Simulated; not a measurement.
ZnRe: what symmetry allows forces and stress to be

```
Zn Re
1.0
     2.74822    0.00000    0.00000
    -1.37411    2.38003    0.00000
     0.00000    0.00000    4.49407
Zn Re
1 1
Cartesian
  0.0000 0.0000 0.0000
  0.1500 1.5867 2.2470
```

These are results of an electronic-structure code, DFT PBEsol, scalar-relativistic, plane waves, PAW, not measurements.

Plane waves to 420 eV, a k mesh through Γ of 15×15×8 on the computed 2-atom cell and Gaussian smearing (0.10 eV); no spin polarisation.

This distorted cell has space group Pm, with 2 operations.

Task: Without a calculation: in which directions can each atom feel a force?

Result: A force must be left unchanged by every operation that keeps its atom in place, so it lies in the space that those operations leave fixed. Atoms that the group maps onto each other feel forces of one size.
```csv
atom,site symmetry,operations at the site,equivalent to atom,allowed force (Cartesian)
Zn1,m,2,1,"in the plane normal to (0.00, 0.00, 1.00)"
Re2,m,2,2,"in the plane normal to (0.00, 0.00, 1.00)"
```

That leaves 4 independent force components of 6, tied by 2 conditions that the forces sum to zero, so 2 remain. A relaxation in this cell that keeps the symmetry moves the atoms in these directions alone.

Task: And the stress tensor?

Result: It must be invariant under the point group, which leaves 4 independent components: yz, xz vanish.

Task: Do the computed values obey this?

Result: Yes. Forces (eV/Å):
```
Zn1  0.256  0.038  0.000
Re2 -0.256 -0.038  0.000
```

Stress (GPa, compression positive, xx yy zz yz xz xy): -9.06 -8.92 -8.72 0.00 0.00 0.92. The program imposes the same operations on density, forces and stress, so this confirms the analysis and is no independent test of the calculation.

Spin–orbit coupling is left out, which can shift energies with elements as heavy as these.

Timing: the PBEsol single point behind this (2 atoms in its input) took 13 s of wall time on one thread (processor not recorded). Launch command: `dft run input.yaml --threads 1 --pin off --max-ram 1331MiB --backend cpu --events-out ev --progress --plain --runs-dir out`. The program was a development build.
